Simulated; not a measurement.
A storage capacitor needs a fixed capacitance, and at a given film thickness the permittivity sets the area; how thin a film may be depends on its barriers, which grow with the gap.

The reference row is sapphire. Film 4 nm, capacitance 5 fF, 0.5 V across it, a pillar 20 nm in diameter (0.0628 μm around).

Computed with a plane-wave PAW program. ε₀: LDA, linear response, mean over directions (which differ by under 30 %); gap: HSE06, on its own or a semilocal cell; the largest Born charge: LDA, a third of the trace, mean by element. Cells of the HSE06 gaps: the r²SCAN cell for 6H-AlN, Mg2ZnO3 (P-3m1, hP6), 6H-SiC, polar orthorhombic HfO2; its own cell for LiF, LiH, LiCl, sapphire, KZnF3.

Model phases, started by placing the elements on a structure type or from a typed cell, with no claim that they are known: 6H-AlN; 6H-SiC. Runs started from generated or typed cells of the structure named: polar orthorhombic HfO2 (for some of its values); sapphire (for some of its values). No claim is made that these are known or stable phases: Mg2ZnO3 (P-3m1, hP6). Over 15 meV/atom above the lowest phase of their formula at hand: 6H-AlN (17 meV/atom, r²SCAN), polar orthorhombic HfO2 (21 meV/atom, r²SCAN). Spin–orbit coupling is left out unless named; in separate runs it moves the gap by polar orthorhombic HfO2 −0.05 eV (r²SCAN).

Definitions used: C/A = 8.854 ε₀/t; height = C/(C/A)/perimeter; equivalent oxide thickness = 3.9 t/ε₀; charge = (C/A) × V, with 1 fF·V/μm² = 0.1 μC/cm².

```tsv
crystal	ε₀ (static)	E_g (eV)	largest Born charge (e)	capacitance (fF/μm²)	pillar height (μm)	EOT (nm)	charge (μC/cm²)
6H-AlN	8.42	5.07	2.6	[?]	[?]	[?]	[?]
Mg2ZnO3 (P-3m1, hP6)	13.6	4.97	2.2	30.10	2.6	1.15	1.5
LiF (rock salt)	8.22	11.52	1.0	[?]	[?]	[?]	[?]
6H-SiC	10.5	2.91	2.7	23.24	3.4	1.49	1.2
LiH (rock salt)	14.4	3.96	1.0	31.87	2.5	1.08	1.6
polar orthorhombic HfO2 (Pca2₁)	21.2	6.08	5.2	[?]	[?]	[?]	[?]
LiCl (rock salt)	10.4	7.78	1.2	23.02	3.5	1.50	1.2
sapphire (α-Al2O3), reference	10.0	8.16	3.0	22.14	3.6	1.56	1.1
KZnF3 (cubic perovskite)	9.36	6.28	2.3	20.72	3.8	1.67	1.0
```

Fill in the missing entries.


- polar orthorhombic HfO2: C/A = 8.854 × 21.2/4 = 46.93 fF/μm²; pillar height: 5/46.93/0.0628 = 1.7 μm; EOT: 3.9 × 4/21.2 = 0.74 nm; charge: 0.1 × 46.93 × 0.5 = 2.3 μC/cm².
- LiF: C/A = 8.854 × 8.22/4 = 18.19 fF/μm²; pillar height: 5/18.19/0.0628 = 4.4 μm; EOT: 3.9 × 4/8.22 = 1.90 nm; charge: 0.1 × 18.19 × 0.5 = 0.91 μC/cm².
- 6H-AlN: C/A = 8.854 × 8.42/4 = 18.64 fF/μm²; pillar height: 5/18.64/0.0628 = 4.3 μm; EOT: 3.9 × 4/8.42 = 1.85 nm; charge: 0.1 × 18.64 × 0.5 = 0.93 μC/cm².

Ranking by pillar height, lowest first: polar orthorhombic HfO2 (1.7 ± 0.23), LiH (2.5 ± 0.34) ≈ Mg2ZnO3 (P-3m1, hP6) (2.6 ± 0.35), 6H-SiC (3.4 ± 0.46) ≈ LiCl (3.5 ± 0.47) ≈ sapphire (3.6 ± 0.48) ≈ KZnF3 (3.8 ± 0.51) ≈ 6H-AlN (4.3 ± 0.57) ≈ LiF (4.4 ± 0.59). The ± follows from allowances picked for this note (ε₀ 12 %, 6 % for the model), carried to first order and added in quadrature; ≈ joins neighbours closer than their two ± added in quadrature. At the edge of that rule, so that a last digit could turn the call: sapphire and 6H-AlN; sapphire and LiF. On this figure 3 of 8 candidates do clearly better than the reference.

ε₀ near a polar instability depends steeply on volume, functional and temperature; interfacial dead layers lower it in films, and curvature is ignored. HSE06 gaps come from coarse meshes and special points. Where several phases of a formula are at hand, those over 0.1 eV/atom above the lowest were not drawn (by r²SCAN where it compared them, else by the largest value; a layered or molecular lowest phase counts only with a dispersion term); other phases could lie lower still. Crystals of Pb, Bi, Tl or Hg, those whose gap spin–orbit coupling moves by over 0.3 eV, and those of Te, I or Sb with no such test at hand were not drawn. The rows are a sample and no shortlist: familiar crystals first, some related and some not, whatever their agreement with measurement; tables with many equal figures were not kept. Limits of the draw: gap over 2.8 eV, ε₀ of 8 to 250, no mode under 5 cm⁻¹; for ε, a gap over 0.5 eV at its level, values under 300, no layered crystals; no unfamiliar magnets, and cubic perovskites only if shown or known to be stable. As a rule kept out of such tables: 4f compounds, open-shell compounds run without a Hubbard term, cells found unstable in the tests at hand, cells close to a higher symmetry, and runs set to a pressure or over 12 % in volume from the crystal's fullest run.
